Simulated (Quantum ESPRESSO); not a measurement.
## Band energies of Na2Se

```
Na2Se
1.0
    0.00000     3.38653     3.38653
    3.38653     0.00000     3.38653
    3.38653     3.38653     0.00000
Na Se
2 1
Direct
  0.25000   0.25000   0.25000
  0.75000   0.75000   0.75000
  0.00000   0.00000   0.00000
```

PBE (Quantum ESPRESSO, PseudoDojo norm-conserving, 88 Ry, no spin-orbit coupling); path ΓXWKΓLUWLK,UX; energies in eV from the valence-band maximum.

```csv
k (1/Å),point,band 13,band 14,band 15,band 16,band 17,band 18,band 19,band 20
0.00,Γ,-22.51,-10.60,0.00,0.00,0.00,2.10,7.09,7.09
0.35,,-22.51,-10.52,-0.78,-0.18,-0.18,3.35,6.40,6.94
0.70,,-22.51,-10.37,-1.46,-0.46,-0.46,3.74,5.55,7.30
0.93,X,-22.50,-10.33,-1.59,-0.53,-0.53,3.50,5.36,8.33
1.04,,-22.50,-10.33,-1.56,-0.58,-0.55,3.62,5.47,8.21
1.39,W,-22.50,-10.33,-1.12,-1.12,-0.66,4.58,6.63,6.80
1.72,K,-22.50,-10.33,-1.34,-1.03,-0.41,4.21,5.96,7.60
1.82,,-22.50,-10.34,-1.21,-1.18,-0.34,4.56,5.89,7.29
2.11,,-22.51,-10.42,-1.33,-0.62,-0.12,4.58,5.83,6.64
2.41,,-22.51,-10.54,-0.70,-0.16,-0.02,3.07,6.74,7.09
2.70,Γ,-22.51,-10.60,0.00,0.00,0.00,2.10,7.09,7.09
3.00,,-22.51,-10.54,-0.77,-0.05,-0.05,3.07,6.72,7.21
3.41,,-22.53,-10.40,-1.71,-0.15,-0.15,4.16,6.38,6.63
3.51,L,-22.53,-10.39,-1.76,-0.16,-0.16,4.20,6.37,6.60
3.73,,-22.52,-10.38,-1.64,-0.48,-0.22,4.71,5.51,6.95
4.07,U,-22.50,-10.33,-1.34,-1.03,-0.41,4.21,5.96,7.60
4.40,W,-22.50,-10.33,-1.12,-1.12,-0.66,4.58,6.63,6.80
4.68,,-22.51,-10.35,-1.46,-0.80,-0.37,4.97,5.40,7.03
4.97,,-22.53,-10.39,-1.74,-0.22,-0.17,4.30,6.05,6.66
5.06,L,-22.53,-10.39,-1.76,-0.16,-0.16,4.20,6.37,6.60
5.22,,-22.52,-10.39,-1.70,-0.34,-0.19,4.49,5.75,6.78
5.46,,-22.51,-10.35,-1.42,-0.91,-0.33,4.61,5.76,7.17
5.63,K,-22.50,-10.33,-1.34,-1.03,-0.41,4.21,5.96,7.60
5.63,U,-22.50,-10.33,-1.34,-1.03,-0.41,4.21,5.96,7.60
5.95,X,-22.50,-10.33,-1.59,-0.53,-0.53,3.50,5.36,8.33
```

The PBE gap is direct, 2.10 eV at Γ.

Spin-orbit splittings are left out.

Geometry relaxed with PBEsol.
